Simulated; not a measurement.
An input for a plane-wave PAW code:

```yaml
crystal:
  lattice:
    - [4.012697135, 0.0, 0.0]
    - [0.0, 4.012697135, 0.0]
    - [0.0, 0.0, 4.012697135]
  atoms:
    - { symbol: Ra, position: [0.0, 0.049841788, 0.0] }
    - { symbol: Se, position: [0.5, 0.5, 0.5] }
basis:
  ecutwfc: 600
  ecutrho_ratio: 5
kpoints:
  mp_grid: { grid: [6, 6, 6] }
hamiltonian:
  xc: pbesol
scf:
  occupations: { method: gaussian, width: 0.05 }
output:
  forces: true
  stress: true
  eigenvalues: true
  write_density: true
  write_potential: true
  elf: true
  volumetric_format: npy
```

Launched as:
```sh
dft run input.yaml --threads 4 --pin off --max-ram 4096MiB --backend cpu --events-out ev --progress --plain --runs-dir out
```

This is a trial structure: the heavier alkaline earths' oxides and chalcogenides take the rock-salt structure.

Task: Before reading the output: what should come out?

Result: Pressure 0.4 GPa, gap on the mesh 1.53 eV, largest force component 0.279 eV/Å (PBEsol, scalar-relativistic).

Task: About how long does the run take on 4 threads of Arm Neoverse V1 (shared host), and how much memory does it need?

Result: About 4.3 s, with a peak of 0.5 GiB.

Output, machine lines left out:

```
Pseudopotentials: kind: paw
Pseudopotential: Ra, paw, valence charge 20, recommended cutoff 540 eV (normal), Ra.paw
Pseudopotential: Se, paw, valence charge 16, recommended cutoff 420 eV (normal), Se.paw
Crystal: 2 atoms, lattice volume = 64.611 Å³
Basis set: ecut = 600 eV, 2109 PW (Γ), exchange–correlation on 72×72×72 points (8 copies of the dense FFT grid, shifted against one another)
Bands: 22, of which v1, the nominal top of the filled ones, is band 18 counted from 1 (17 counted from 0)
Symmetry: 8 space group operations
Space group: P4mm (ITA 99), of the structure as read, at distance tolerance 4.0e-5 Å
k-points: 40 of 216 (time reversal used)
Initial density: superposition of atomic densities (chi_scale 0.1, normalization cell, long waves kept (reshape's long-wave potential 0.00 eV rms))
Initial wavefunctions: pseudopotential atomic-orbital guess
Functional: x = pbesol(κ = 0.804, μ = 0.12346), c = pbesol(β = 0.046)
```

SCF trace (energy estimate counted from the last row):
```
iteration   ΔE (eV)  density residual (eV)
        1    -2.740                 7.73e0
        2    -0.365                6.55e-1
        3    -0.032                8.03e-2
        4   6.9e-05                6.64e-3
        5   1.4e-04                3.01e-4
        6  -4.0e-06                4.66e-6
        7     0.000                1.40e-7
        8     0.000                6.71e-9
```

```
SCF 1 converged in 8 iterations: F = -20613.165903 eV  dr2 = 6.71e-9
SCF converged after 8 iterations
Free energy (F): -20613.165903 eV
E sigma→0 (E₀):  -20613.165903 eV
Fermi energy:    11.168676 eV
--- Forces (eV/Å), atoms counted from 1 ---
  atom   1  Ra     0.00000000    -0.27926250     0.00000000
  atom   2  Se     0.00000000     0.27927334     0.00000000
--- Stress (GPa, compression-positive) ---
        0.454264       0.000000       0.000000
        0.000000       0.334532       0.000000
        0.000000       0.000000       0.454264
  P = ⅓ Tr σ = 0.4144 GPa (4.144 kbar)
--- Band table (eV; the first three rows and the last of 40) ---
  k-point 0: bands = ["-52.4393", "-52.4358", "-52.4286", "-52.4286", "-52.4256", "-35.3910", "-35.3910", "-35.3904", "-35.3890", "-35.3879", "-18.5830", "-1.0812", "0.0112", "0.0112", "0.0634", "10.2208", "10.4043", "10.4043", "11.9319", "12.2158", "12.8735", "17.4989"]
  k-point 1: bands = ["-52.4392", "-52.4357", "-52.4286", "-52.4286", "-52.4256", "-35.3910", "-35.3909", "-35.3904", "-35.3890", "-35.3879", "-18.5694", "-1.4194", "0.0158", "0.0497", "0.3360", "9.1983", "10.1703", "10.2410", "12.2603", "12.9014", "14.1370", "17.1872"]
  k-point 2: bands = ["-52.4391", "-52.4354", "-52.4287", "-52.4286", "-52.4257", "-35.3910", "-35.3909", "-35.3904", "-35.3889", "-35.3878", "-18.5419", "-1.9353", "0.1086", "0.1290", "0.6889", "7.8457", "9.9125", "9.9598", "12.6566", "14.9886", "15.8942", "16.0699"]
  k-point 39: bands = ["-52.4383", "-52.4348", "-52.4288", "-52.4288", "-52.4258", "-35.3911", "-35.3911", "-35.3905", "-35.3886", "-35.3875", "-18.4273", "-0.6869", "-0.6869", "-0.6831", "-0.3284", "7.7440", "7.7503", "7.7503", "17.4451", "17.4451", "17.7438", "18.5253"]
```

Total energies depend on the potentials used, so only differences within one code and one set of settings carry meaning.

Semilocal functionals underestimate band gaps, commonly by a third or more. These numbers lack spin–orbit coupling.
